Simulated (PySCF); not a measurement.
A molecule or ion has these computed properties:

orbital gap (PBE/def2-TZVPD, PySCF; gas phase, geometry B3LYP-D3(BJ)/def2-SVP): 4.00 eV
orbital gap (M06-2X/def2-TZVPD, PySCF; gas phase, geometry B3LYP-D3(BJ)/def2-SVP): 8.88 eV
highest occupied level (M06-2X/def2-TZVPD, PySCF; gas phase, geometry B3LYP-D3(BJ)/def2-SVP): -16.76 eV
highest occupied level (PBE/def2-TZVPD, PySCF; gas phase, geometry B3LYP-D3(BJ)/def2-SVP): -13.95 eV
mean static polarisability (PBE/def2-TZVPD, PySCF; gas phase, geometry B3LYP-D3(BJ)/def2-SVP): 66.3 bohr³
mean static polarisability (M06-2X/def2-TZVPD, PySCF; gas phase, geometry B3LYP-D3(BJ)/def2-SVP): 62.6 bohr³

Q: To which candidate do these values belong?
A. Cl2Hg (SMILES [Cl][Hg][Cl])
B. FGe⁺ (singlet cation, SMILES [F][Ge+])
C. Cl3Ge⁺ (singlet cation, SMILES [Cl][Ge+]([Cl])[Cl])
D. HGe⁺ (singlet cation, SMILES [GeH+])

A: C, Cl3Ge⁺ (SMILES [Cl][Ge+]([Cl])[Cl]). The others differ: FGe⁺ (SMILES [F][Ge+]) has mean static polarisability 19.9 bohr³ (PBE/def2-TZVPD, PySCF; gas phase, geometry PBE0-D3(BJ)/def2-TZVPD) and mean static polarisability 20.1 bohr³ (M06-2X/def2-TZVPD, PySCF; gas phase, geometry PBE0-D3(BJ)/def2-TZVPD); HGe⁺ (SMILES [GeH+]) has mean static polarisability 21.4 bohr³ (PBE/def2-TZVPD, PySCF; gas phase, geometry PBE0-D3(BJ)/def2-TZVPD) and orbital gap 2.73 eV (PBE/def2-TZVPD, PySCF; gas phase, geometry PBE0-D3(BJ)/def2-TZVPD); Cl2Hg (SMILES [Cl][Hg][Cl]) has highest occupied level -7.60 eV (PBE/def2-TZVPD, PySCF; gas phase, geometry B3LYP-D3(BJ)/def2-TZVP) and highest occupied level -10.28 eV (M06-2X/def2-TZVPD, PySCF; gas phase, geometry B3LYP-D3(BJ)/def2-TZVP).
